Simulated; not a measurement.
Question: Name crystals whose computed values (PBEsol (plane waves, PAW)) fall in these windows: highest Γ mode, no LO–TO term (cm⁻¹) 140 to 180; B₀ by P(V) fit (GPa) 87 to 120; G_Hill (GPa) 32 to 38.

Answer: 

```tsv
crystal	highest Γ mode, no LO–TO term (cm⁻¹)	B₀ by P(V) fit (GPa)	G_Hill (GPa)
GaP, rock salt	161	99.8	35.9
ScAg, CsCl type	169	92.4	32.5
```
Others may fit too.

Typed or built starts, not in the databases checked: GaP, rock salt. Not the usual ambient phase: GaP, rock salt. Standing as an ambient phase not checked: ScAg, CsCl type. All cells were relaxed under the symmetry of their starts (and spin orders); stability against distortions was not tested throughout. Rows with no word on spin ran without spin polarisation. Spin–orbit coupling is left out wherever it is not named.

Potentials: the earlier of the program's two PAW sets. The files were generated under PBE; for other functionals the program regenerates the frozen cores, and for LDA and PBEsol the local potential too.
